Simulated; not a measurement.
## Is this Be₃Cd₂S stable against decomposition?

These are results of DFT PBE, scalar-relativistic, plane waves, PAW, not measurements. All cells share a 420 eV cutoff and Γ-centred k meshes spaced at most about 0.3 Å⁻¹ (about 0.25 or finer for metals, 2π included). No spin polarisation.

Energies over the elements count from the elements' standard structures at the same level, with no fitted energy shifts.

Temperature and zero-point effects are left out. The reference form of S is held partly by dispersion forces, which this level lacks.

The competitors are the elements and 4 reference phases of this chemical system (from databases or known types: BeS, Cd2S, CdS, CdS2), relaxed at the same level; other known phases may be missing.

The candidate was reached from: Sr2Al3Ge type (P-6m2).

```
Be Cd S
1.0
     3.60761    0.00000    0.00000
    -1.80380    3.12428    0.00000
     0.00000    0.00000   11.19198
Be Cd S
3 2 1
Direct
  0.66667 0.33333 0.50000
  0.00000 0.00000 0.00000
  0.00000 0.00000 0.50000
  0.33333 0.66667 0.35872
  0.33333 0.66667 0.64128
  0.66667 0.33333 0.00000
```

Question: Is it stable, and against what?

Answer: Not stable. Its formation energy is 0.187 eV/atom. The lowest competing mixture at this composition is this:

```json
{"phase": "Be", "space group": "-", "source": "element", "share of atoms": "0.3333", "ΔE_f (eV/atom)": "0.000"}
{"phase": "Cd", "space group": "-", "source": "element", "share of atoms": "0.3333", "ΔE_f (eV/atom)": "-0.0060"}
{"phase": "BeS", "space group": "F-43m (No. 216)", "source": "COD", "share of atoms": "0.3333", "ΔE_f (eV/atom)": "-1.070"}
```

The lowest database cell of Cd (-0.0060) lies slightly below the reference, hence the non-zero entry.

The mixture lies at -0.359 eV/atom, and the candidate lies 0.55 eV/atom above it. The candidate matches no cell in the subsets of the Crystallography Open Database and the Materials Project at hand. The margin is far too high for a likely synthesis.
